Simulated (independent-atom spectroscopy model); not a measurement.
## Data sheet for EuWO₄ from an independent-atom model

Density 7.583 g/cm³ (from a cell in the Crystallography Open Database); formula mass 400 g/mol; mass fractions Eu 38.0 %, W 46.0 %, O 16.0 %.

**Photon attenuation.** Calculated by the mixture rule from the Elam, Ravel and Sieber tables (narrow beam).

| hν (keV) | μ/ρ (cm²/g) | half-value layer (mm) | photo (%) | coherent (%) | incoherent (%) |
| --- | --- | --- | --- | --- | --- |
| 5 | 396.7 | 0.00230 | 98.5 | 1.5 | 0.0 |
| 7.23 | 246.9 | 0.00370 | 98.1 | 1.8 | 0.0 |
| 7.57 | 219.8 | 0.00416 | 98.0 | 2.0 | 0.0 |
| 20 | 46.48 | 0.0197 | 96.4 | 3.4 | 0.2 |
| 50 | 9.803 | 0.0932 | 94.5 | 4.4 | 1.1 |
| 80 | 5.692 | 0.161 | 94.5 | 3.5 | 2.0 |
| 136 | 1.477 | 0.619 | 87.3 | 5.4 | 7.2 |
| 150 | 1.158 | 0.789 | 85.1 | 5.8 | 9.0 |
| 300 | 0.2565 | 3.56 | 58.6 | 7.4 | 34.0 |

**Electron-excited X-ray lines.** Calculated thin-foil intensities (RBEB ionisation, xraylib yields and rates) for an ideal detector. Only a fixed set of main lines is modelled (Kα, Kβ; from Sc Lℓ, Lη, Lα, Lβ1-4,6,15, Lγ1-3; from Gd Mα and Mβ, which are rough), and Siegbahn partners within 80 eV are merged at their weighted mean. Lines under 0.5 % are left out.

Conditions: 200 keV beam, spectrum up to 10 keV.

```tsv
energy (keV)	assignment	relative intensity
0.525	O Kα1,2	100.0
1.773	W Mα1,2	81.0
1.834	W Mβ	25.5
5.177	Eu Lℓ	1.9
5.817	Eu Lη	0.56
5.843	Eu Lα1,2	46.6
6.438	Eu Lβ4	3.1
6.457	Eu Lβ1	20.7
6.571	Eu Lβ3	4.5
6.844	Eu Lβ2,15	7.8
7.387	W Lℓ	2.2
7.484	Eu Lγ1	3.6
7.784	Eu Lγ2,3	1.8
8.391	W Lα1,2	47.4
8.724	W Lη	0.57
9.525	W Lβ4	3.2
9.612	W Lβ6	0.53
9.672	W Lβ1	21.2
9.819	W Lβ3	4.0
9.960	W Lβ2,15	8.4
```

**X-ray fluorescence.** Calculated with the Sherman equation for a thick sample under monochromatic light: primary fluorescence only, ideal detector. Only a fixed set of main lines is modelled (Kα, Kβ; from Sc Lℓ, Lη, Lα, Lβ1-4,6,15, Lγ1-3; from Gd Mα and Mβ, which are rough), and Siegbahn partners within 80 eV are merged at their weighted mean. Lines under 1 keV or 0.3 % are left out.

Conditions: 15 keV photons, incidence 90°, take-off 30° from the surface.

```
energy (keV)  assignment  relative intensity  depth (μm)
       1.773     W Mα1,2                 1.9        0.29
       1.834        W Mβ                0.61        0.26
       5.177       Eu Lℓ                0.85         1.6
       5.817       Eu Lη                0.44         2.1
       5.843    Eu Lα1,2                27.0         2.1
       6.438      Eu Lβ4                 3.1         2.5
       6.457      Eu Lβ1                20.0         2.6
       6.571      Eu Lβ3                 4.7         2.7
       6.617      Eu Lβ6                0.33         2.7
       6.844   Eu Lβ2,15                 6.3         2.9
       7.387        W Lℓ                 4.6         2.3
       7.484      Eu Lγ1                 3.2         2.4
       7.784    Eu Lγ2,3                 1.6         2.2
       8.391     W Lα1,2               100.0         2.4
       8.724        W Lη                 1.9         2.6
       9.525       W Lβ4                 9.5         3.1
       9.612       W Lβ6                 1.5         3.1
       9.672       W Lβ1                88.0         3.2
       9.819       W Lβ3                12.6         3.3
       9.960    W Lβ2,15                24.9         3.4
      11.285       W Lγ1                16.6         3.2
      11.646     W Lγ2,3                 5.2         3.0
```

The depth is the 1/e sampling depth of each line in this geometry.
